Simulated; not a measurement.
An input:

Input:
```yaml
crystal:
  lattice:
    - [0.0, 2.0582636411, 2.0582636411]
    - [2.0582636411, 0.0, 2.0582636411]
    - [2.0582636411, 2.0582636411, 0.0]
  atoms:
    - { symbol: N, position: [0.0, 0.0, 0.0] }
    - { symbol: V, position: [0.5, 0.5, 0.5] }
kpoints:
  mp_grid: { grid: [17, 17, 17] }
  band_path:
    path:
      - [[0.0, 0.0, 0.0], [0.5, 0.0, 0.5], [0.625, 0.25, 0.625]]  # Γ-X-U
      - [[0.375, 0.375, 0.75], [0.0, 0.0, 0.0], [0.5, 0.5, 0.5], [0.5, 0.25, 0.75], [0.5, 0.0, 0.5]]  # K-Γ-L-W-X
    npoints: 18
basis: { xc_grid: 2 }
hamiltonian:
  xc: pbe
  pseudopotentials: { kind: paw }
scf:
  n_extra_bands: 8
  convergence: { dr2_threshold: 0.0000000001 }
  occupations: { method: gaussian, width: 0.05 }
checkpoint: { write: metal.run }
output:
  forces: true
  stress: true
  eigenvalues: true
  cutoff_correction: 700 eV
  dos:
    e_range: [-15.0, 12.0]
    de: 0.05
    nscf_kmesh: { grid: [26, 26, 26] }
    projected: { site_lists: { cell: [N, V] } }
```

**Question.** How many symmetry operations and irreducible k-points will the run report?

**Answer.** 48 operations, 165 of 4913 k-points.

**Question.** With a cutoff of 420 eV, how many plane waves at Γ?

**Answer.** 331.

It took around 6 core-seconds (rough) on shared server cores.

Space group Fm-3m (rock salt). The PBE relaxation kept the symmetry of its start. The run is not spin-polarised.

Potentials: the later of the program's two PAW sets.

The program is a plane-wave DFT code.
